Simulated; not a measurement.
Input file for the program:

Input:
```yaml
crystal:
  lattice:
    - [0.0, 2.3303935311, 2.3303935311]
    - [2.3303935311, 0.0, 2.3303935311]
    - [2.3303935311, 2.3303935311, 0.0]
  atoms:
    - { symbol: W, position: [0.0, 0.0, 0.0] }
    - { symbol: C, position: [0.25, 0.25, 0.25] }
kpoints:
  mp_grid: { grid: [15, 15, 15] }
  band_path:
    path:
      - [[0.0, 0.0, 0.0], [0.5, 0.0, 0.5], [0.625, 0.25, 0.625]]  # Γ-X-U
      - [[0.375, 0.375, 0.75], [0.0, 0.0, 0.0], [0.5, 0.5, 0.5], [0.5, 0.25, 0.75], [0.5, 0.0, 0.5]]  # K-Γ-L-W-X
    npoints: 18
basis: { xc_grid: 2 }
hamiltonian:
  xc: pbesol
  pseudopotentials: { paw: { folder: ./paw }, kind: paw }
scf:
  n_extra_bands: 8
  convergence: { dr2_threshold: 0.0000000001 }
  occupations: { method: gaussian, width: 0.05 }
checkpoint: { write: metal.run }
output:
  forces: true
  stress: true
  eigenvalues: true
  cutoff_correction: 700 eV
  dos:
    e_range: [-15.0, 12.0]
    de: 0.05
    nscf_kmesh: { grid: [23, 23, 23] }
    projected: { site_lists: { cell: [C, W] } }
```

Output (shortened):

```
Pseudopotential: W, paw, valence charge 14
Pseudopotential: C, paw, valence charge 4
Functional definition: PBEsol
Crystal: 2 atoms, lattice volume = 25.311 Å³
Basis set: ecut = 420 eV, 531 PW (Γ), exchange–correlation on 48×48×48 points (8 copies of the dense FFT grid, shifted against one another)
Bands: 17, of which v1, the nominal top of the filled ones, is band 9 counted from 1 (8 counted from 0)
Symmetry: 24 space group operations
Space group: F-43m (ITA 216), of the structure as read, at distance tolerance 2.9e-5 Å
k-points: 120 of 3375 (time reversal used)
SCF iter   1: F=—  HF=-10505.101179 eV  |F-HF|=—  |Δ(HF+E_count)|=         —  Δρ=1.44e-1  dr2=7.16e0  ethr=3.10e-3  ⟨swp⟩=5.1  Hψ=9173  notcnv=0  defer=43
preconditioner: auto → none
SCF iter   2: F=—  HF=-10504.214873 eV  |F-HF|=—  |Δ(HF+E_count)|=   8.86e-1  Δρ=1.04e-1  dr2=3.81e0  ethr=3.10e-3  ⟨swp⟩=2.0  Hψ=3592  notcnv=0  defer=305
SCF iter   3: F=—  HF=-10503.228643 eV  |F-HF|=—  |Δ(HF+E_count)|=   9.86e-1  Δρ=1.72e-2  dr2=1.01e-1  ethr=3.10e-3  ⟨swp⟩=2.8  Hψ=3228  notcnv=0  defer=305
SCF iter   4: F=—  HF=-10503.203728 eV  |F-HF|=—  |Δ(HF+E_count)|=   2.49e-2  Δρ=1.23e-3  dr2=1.44e-4  ethr=5.60e-4  ⟨swp⟩=2.0  Hψ=3554  notcnv=0  defer=326
SCF iter   5: F=—  HF=-10503.203998 eV  |F-HF|=—  |Δ(HF+E_count)|=   2.69e-4  Δρ=2.07e-4  dr2=4.53e-6  ethr=8.03e-7  ⟨swp⟩=2.0  Hψ=2681  notcnv=0  defer=326
SCF iter   6: F=—  HF=-10503.203994 eV  |F-HF|=—  |Δ(HF+E_count)|=   3.44e-6  Δρ=2.83e-5  dr2=1.61e-7  ethr=2.52e-8  ⟨swp⟩=2.2  Hψ=2393  notcnv=0  defer=326
SCF iter   7: F=—  HF=-10503.203995 eV  |F-HF|=—  |Δ(HF+E_count)|=   9.07e-7  Δρ=3.35e-6  dr2=2.49e-9  ethr=8.92e-10  ⟨swp⟩=1.8  Hψ=2094  notcnv=0  defer=326
SCF iter   8: F=-10503.203995 eV  HF=-10503.203995 eV  |F-HF|=1.64e-11  |Δ(HF+E_count)|=  6.13e-10  Δρ=4.68e-7  dr2=3.09e-11  ethr=1.00e-12  ⟨swp⟩=10.5  Hψ=9312  notcnv=0
SCF 1 converged in 8 iterations: F = -10503.203995 eV  dr2 = 3.09e-11
NSCF: frozen V_eff on 110 k-points
NSCF: frozen V_eff on 364 k-points
SCF converged after 8 iterations
Free energy (F): -10503.203995 eV
Harris-Foulkes:  -10503.203995 eV  (|F-HF|=1.64e-11)
Internal energy: -10503.202587 eV  (E = F + TS)
E sigma→0 (E₀):  -10503.203291 eV
Entropy (-TS):   -0.001408 eV (-0.704 meV/atom)
Estimated correction to a cutoff of 700 eV: -0.003204 eV
Fermi energy:    16.723634 eV
--- Per-component energies (eV) ---
  E_band       = -138.869438
  E_kinetic    = 507.980452
  E_local      = -838.748582  (includes V_loc(G=0)·N_el)
  E_nonlocal   = 1.516635
  E_hartree    = 325.269330
  E_xc         = -311.942172
  E_vxc        = -288.001592  (∫ρ·V_xc dr)
  E_paw        = -8547.277726  (= ΣΔE_a)
  E_vpaw       = -172.155100  (= ΣTr[D̂ρ^β])
  E_aug_tail   = 0.000174  (compensation charges beyond the density's cutoff)
  E_ewald      = -1640.243658
  E_core_change = 0.242958  (= ΣΔE_core)
  E_smearing   = -0.001408  (= −TS)
  E_closure    = 0.000000  (closes the sum)
  Σ components = -10503.203995   (vs F -10503.203995, Δ=0.00e0)
  [band-id]    e_kinetic+e_local+e_nonlocal+2·e_hartree+e_vxc+e_vpaw+e_augmentation_tail = -138.869353   (vs E_band -138.869438, Δ=8.48e-5)
--- Forces (eV/Å), atoms counted from 1 ---
  atom   1  W      0.00000000     0.00000000     0.00000000
  atom   2  C      0.00000000     0.00000000     0.00000000
  max |Σ_I F_I| component: 2.96e-16 eV/Å
--- Stress (GPa, compression-positive) ---
        0.005204       0.000000       0.000000
        0.000000       0.005204       0.000000
        0.000000       0.000000       0.005204
  P = ⅓ Tr σ = 0.0052 GPa (0.052 kbar)
--- Band table (eV; the first three rows and the last of 120) ---
  k-point 0: bands = ["-57.9297", "-22.0734", "-22.0734", "-22.0734", "2.8447", "10.9407", "10.9407", "10.9407", "16.6525", "16.6525", "19.4476", "24.4072", "24.4072", "24.4072", "30.9437", "30.9437", "30.9437"]
  k-point 1: bands = ["-57.9290", "-22.0886", "-22.0757", "-22.0757", "2.9334", "10.8644", "10.9877", "10.9877", "16.6002", "16.6002", "19.6601", "24.2522", "24.4859", "24.4859", "30.0267", "30.9185", "30.9185"]
  k-point 2: bands = ["-57.9270", "-22.1311", "-22.0820", "-22.0820", "3.1857", "10.6818", "11.1161", "11.1161", "16.4870", "16.4870", "20.2033", "23.8791", "24.6192", "24.6192", "28.3448", "30.9081", "30.9081"]
  k-point 119: bands = ["-57.9080", "-22.3276", "-22.2782", "-22.2011", "5.6227", "10.5851", "11.8942", "13.6302", "14.5413", "16.9075", "18.4401", "20.5441", "22.4055", "28.7280", "28.9245", "29.6076", "30.6215"]
```

Cost: about 16 core-seconds (a rough figure) on shared cores.

The start of the workflow was typed in or built on a structure type; neither database checked (COD, Materials Project) lists it. It is not the phase usual at ambient conditions (space group No. 187). Symmetry was held in the PBEsol relaxation; of distortions, only those at the zone centre were tested. The run is not spin-polarised. Its formation energy is positive at this level, so the cell may be metastable or incomplete. Spin–orbit coupling is left out wherever it is not named.

Potentials: the earlier of the program's two PAW sets. The files were generated under PBE; for other functionals the program regenerates the frozen cores, and for LDA and PBEsol the local potential too.

The program is a plane-wave DFT code.
